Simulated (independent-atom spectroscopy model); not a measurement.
## Simulated characterisation of Nb₃Au

Density 11.189 g/cm³ (from a cell in the Crystallography Open Database); formula mass 476 g/mol; mass fractions Nb 58.6 %, Au 41.4 %.

**X-ray optical constants.** Computed refractive index n = 1 − δ + iβ (Henke tables, independent atoms, no near-edge structure). The attenuation length counts photoabsorption alone, and no critical angle is given where β exceeds 0.3 δ.

| hν (eV) | δ | β | attenuation length (μm) | critical angle (°) |
| --- | --- | --- | --- | --- |
| 91.84 | 6.895e-02 | 1.612e-02 | 0.0666 | 21.3 |
| 93.4 | 6.627e-02 | 1.498e-02 | 0.0705 | 20.9 |
| 137 | 2.537e-02 | 4.905e-03 | 0.147 | 12.9 |
| 277 | 3.251e-03 | 8.715e-03 | 0.0409 | – |
| 382 | 4.686e-03 | 6.303e-03 | 0.0410 | – |
| 392.4 | 4.489e-03 | 6.062e-03 | 0.0415 | – |
| 1740 | 4.990e-04 | 8.638e-05 | 0.656 | 1.81 |
| 5414.7 | 6.612e-05 | 9.729e-06 | 1.87 | 0.659 |
| 12398.4 | 1.215e-05 | 8.271e-07 | 9.62 | 0.282 |

The total electron density is 2.86 per Å³.

**X-ray fluorescence.** Simulated primary fluorescence of a thick homogeneous sample (Sherman equation, xraylib cascade cross sections); no secondary enhancement or detector response. Only a fixed set of main lines is modelled (Kα, Kβ; from Sc Lℓ, Lη, Lα, Lβ1-4,6,15, Lγ1-3; from Gd Mα and Mβ, which are rough), and Siegbahn partners within 80 eV are merged at their weighted mean. Lines under 1 keV or 0.3 % are left out.

Conditions: 15 keV photons, incidence 60°, take-off 40° from the surface.

| energy (keV) | assignment | relative intensity | depth (μm) |
| --- | --- | --- | --- |
| 2.121 | Au Mα1,2 | 2.8 | 0.62 |
| 2.166 | Nb Lα1,2 | 0.65 | 0.65 |
| 2.203 | Au Mβ | 1.8 | 0.67 |
| 8.494 | Au Lℓ | 4.4 | 2.7 |
| 9.628 | Au Lα2 | 11.2 | 3.4 |
| 9.713 | Au Lα1 | 100.0 | 3.5 |
| 10.309 | Au Lη | 1.8 | 3.8 |
| 11.160 | Au Lβ6 | 1.7 | 4.3 |
| 11.205 | Au Lβ4 | 6.2 | 4.3 |
| 11.443 | Au Lβ1 | 79.0 | 4.4 |
| 11.583 | Au Lβ2,15 | 27.0 | 4.5 |
| 11.610 | Au Lβ3 | 7.5 | 4.5 |
| 13.382 | Au Lγ1 | 14.4 | 4.1 |
| 13.709 | Au Lγ2 | 1.5 | 4.2 |
| 13.807 | Au Lγ3 | 1.7 | 3.7 |

The depth is the 1/e sampling depth of each line in this geometry.

**Photoelectron survey.** Simulated survey. Each area is atoms × Dirac-Hartree-Slater cross section × dipole angular factor (unpolarised light) × TPP-2M mean free path, with flat transmission and tabulated elemental binding energies, so there are no chemical shifts. The TPP-2M gap parameter is set to 0, which shortens the paths if the solid is an insulator. At this photon energy non-dipole terms are ignored and TPP-2M is extrapolated. Listed are full shells bound by more than 14 eV, with kinetic energy above 150 eV and area above 1 % of the strongest (a doublet is listed only if both partners pass the cuts on binding and kinetic energy, and then whole if its stronger partner passes 1 %); Auger lines and the 2s levels of N, O and F are left out, and shallow levels are bands in real solids.

Conditions: photon energy 5414.7 eV, 45° between source and analyser.

Peaks as binding energy (eV) (assignment, relative intensity): 30.8 (Nb 4p3/2, 3.0), 32.6 (Nb 4p1/2, 1.7), 56.4 (Nb 4s, 2.6), 57.2 (Au 5p3/2, 2.8), 74.2 (Au 5p1/2, 1.6), 83.9 (Au 4f7/2, 3.1), 87.6 (Au 4f5/2, 2.5), 107.2 (Au 5s, 1.4), 202.3 (Nb 3d5/2, 5.1), 205.0 (Nb 3d3/2, 3.6), 335.1 (Au 4d5/2, 16.4), 353.2 (Au 4d3/2, 12.0), 360.6 (Nb 3p3/2, 21.0), 376.1 (Nb 3p1/2, 11.6), 466.6 (Nb 3s, 14.6), 546.3 (Au 4p3/2, 15.3), 642.7 (Au 4p1/2, 8.1), 762.1 (Au 4s, 6.2), 2206.0 (Au 3d5/2, 63.2), 2291.0 (Au 3d3/2, 45.5), 2371.0 (Nb 2p3/2, 100.0), 2465.0 (Nb 2p1/2, 54.2), 2698.0 (Nb 2s, 48.6), 2743.0 (Au 3p3/2, 40.6), 3148.0 (Au 3p1/2, 17.8), 3425.0 (Au 3s, 10.5).

**Electron mean free paths.** Computed with TPP-2M (inelastic) and free-atom Dirac partial waves (elastic, transport); the effective attenuation length for overlayers is L = λ(1 − 0.738 ω) with albedo ω = λ/(λ + λ_tr). The TPP-2M gap parameter is set to 0, which shortens the paths if the solid is an insulator. Both formulas are extrapolated above 2 keV.

TPP-2M valence count per formula unit: 26; free-electron plasmon energy 22.5 eV.

```
energy (eV)  inelastic λ (nm)  elastic (nm)  transport (nm)  albedo  attenuation length (nm)
        200             0.594         0.275            1.07   0.357                    0.437
        793              1.40         0.600            2.70   0.341                     1.05
       1000              1.66         0.675            3.39   0.328                     1.26
       1400              2.13         0.804            4.93   0.302                     1.66
       3000              3.88          1.22            12.7   0.234                     3.21
       3960              4.85          1.44            18.6   0.207                     4.11
       8000              8.66          2.21            51.0   0.145                     7.73
      10000              10.4          2.54            70.5   0.129                     9.45
```
